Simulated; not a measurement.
**Ru in Pm-3m**

Space group Pm-3m (No. 221); a = 2.5109 Å, b = 2.5109 Å, c = 2.5109 Å, α = 90.00°, β = 90.00°, γ = 90.00°

```json
[
 {"atom": "Ru", "site": "1a", "symmetry": "m-3m", "x": "0.0000", "y": "0.0000", "z": "0.0000"}
]
```

The cell is strained by -2 % along [100]; perpendicular directions and fractional coordinates are kept.

**Question.** Which space group has the crystal after this change?

**Answer.** Tetragonal, point group 4/mmm (order 16, from 48), Pearson symbol tP1. Geometry alone; nothing is said of energy. Sites in one of the equivalent settings:

Space group P4/mmm (No. 123); a = 2.5109 Å, b = 2.5109 Å, c = 2.4607 Å, α = 90.00°, β = 90.00°, γ = 90.00°

```json
[
 {"atom": "Ru", "site": "1a", "symmetry": "4/mmm", "x": "0.0000", "y": "0.0000", "z": "0.0000"}
]
```

Cell and atoms are relaxed ones (PBE, not spin-polarised, no dispersion term). This is a model phase: the elements were set into a structure type, and it need not exist. Analysis: spglib and pymatgen, 0.01 Å.
